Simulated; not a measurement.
Polymorphs of ZrO$_{2}$, each relaxed with PBEsol in a plane-wave PAW code:

A: Pbca, a = 5.071 Å, b = 10.044 Å, c = 5.249 Å, α = β = γ = 90.00°

B: P4_2/nmc
a = b = 3.5845 Å, c = 5.1788 Å, α = β = γ = 90.00°

| atom | site | symmetry | x | y | z |
|---|---|---|---|---|---|
| Zr | 2a | -4m2 | 0.0000 | 0.0000 | 0.0000 |
| O | 4d | 2mm. | 0.5000 | 0.0000 | 0.2011 |

C: P2_1/c
a = 5.128 Å, b = 5.212 Å, c = 5.296 Å, α = 90.00°, β = 99.60°, γ = 90.00°

```json
[
 {"atom": "Zr", "site": "4e", "symmetry": "1", "x": "0.2772", "y": "0.0433", "z": "0.2095"},
 {"atom": "O", "site": "4e", "symmetry": "1", "x": "0.0700", "y": "0.3366", "z": "0.3413"},
 {"atom": "O", "site": "4e", "symmetry": "1", "x": "0.5514", "y": "0.2577", "z": "0.0205"}
]
```

Q: Rank these by energy per atom at 0 K (lowest first), as PBEsol gives it.

A: C (+0 meV/atom), A (+14 meV/atom), B (+26 meV/atom)

Q: Give each one's gap.

A: A 3.74 eV; B 4.00 eV; C 3.60 eV.

Not the usual ambient phase: A; B. All cells were relaxed under the symmetry of their starts (and spin orders); stability against distortions was not tested throughout. Rows with no word on spin ran without spin polarisation. Scalar-relativistic: spin–orbit coupling is off unless named, which matters more the heavier the elements.

Energies hold the estimated change up to a 700 eV cutoff; steps of a few meV lie near the error of the meshes.

Potentials: the earlier of the program's two PAW sets. The files were generated under PBE; for other functionals the program regenerates the frozen cores, and for LDA and PBEsol the local potential too.
